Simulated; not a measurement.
RaSi (CsCl-type structure)

Level of theory: DFT, PBEsol, scalar-relativistic, no spin polarisation; plane waves to 600 eV with PAW datasets, Γ-centred 8×8×8 mesh, 0.05 eV Gaussian smearing; PAW files: the program's generated set soft_2.

```cif
data_structure
_symmetry_space_group_name_H-M 'Pm-3m'
_symmetry_Int_Tables_number 221
_cell_length_a 4.0372
_cell_length_b 4.0372
_cell_length_c 4.0372
_cell_angle_alpha 90.000
_cell_angle_beta 90.000
_cell_angle_gamma 90.000
_cell_volume 65.80
loop_
_atom_site_label
_atom_site_type_symbol
_atom_site_symmetry_multiplicity
_atom_site_Wyckoff_symbol
_atom_site_fract_x
_atom_site_fract_y
_atom_site_fract_z
_atom_site_occupancy
Ra1 Ra 1 a 0.00000 0.00000 0.00000 1
Si1 Si 1 b 0.50000 0.50000 0.50000 1
```

This is a trial structure made by placing the elements on a prototype's sites, so it needn't be the stable form.

The cell above was scaled in volume, its shape and atoms being fixed by the lattice's symmetry. Energies are counted from the cell above.

```
V (Å³/atom)  ΔE (meV/atom)  P from the stress (GPa)
     31.584           5.40                     1.39
     32.242           1.29                     0.66
     32.900           0.00                     0.00
     33.558           1.26                    -0.60
     34.216           4.82                    -1.14
```

Problem. Do the energies and the pressures agree? Compare −ΔE/ΔV between neighbouring points (1 meV/Å³ = 0.1602 GPa) with the mean of their pressures.

Solution. 
```
interval (Å³/atom)  −ΔE/ΔV (GPa)  mean P (GPa)
    31.58 to 32.24           1.0           1.0
    32.24 to 32.90           0.3           0.3
    32.90 to 33.56          -0.3          -0.3
    33.56 to 34.22          -0.9          -0.9
```
They differ by 0.02 GPa at most.

Problem. What do the two routes give for V0, B0 and B0′?

Solution. A third-order Birch–Murnaghan fit of the energies: V0 = 32.89 Å³/atom, B0 = 31 GPa, B0′ = 4.0. A polynomial of P in ln V, with B = −dP/d ln V at P = 0: V0 = 32.90 Å³/atom, B0 = 31 GPa, B0′ = 4.0.

B0·V0 = 31.0 GPa × 32.89 Å³ = 6.37 eV/atom sets the scale: near the minimum ΔE ≈ ½ B0 V0 x², with x = V/V0 − 1, and a pressure of 0.3 GPa squeezes the volume by about 1 %. At the ends of the curve: x = −4.0 % predicts 5.1 meV/atom and the run gives 5.4; x = +4.0 % predicts 5.2 meV/atom and the run gives 4.8. The curve is steeper than the parabola on the compressed side and flatter on the expanded side: the bulk modulus rises with pressure.

Spin–orbit coupling, which matters for such heavy elements, is left out. The run is a metal.

Timing: 5 of the runs behind this (PBEsol single point; inputs of 2 atoms) needed 1.2 to 5.2 s of wall time each (median 1.3 s), on 4 threads of Arm Neoverse V2. Launch command: `dft run input.yaml --threads 4 --pin off --max-ram 4096MiB --backend cpu --events-out ev --progress --plain --runs-dir out`. The hosts were shared, and the program was a development build.
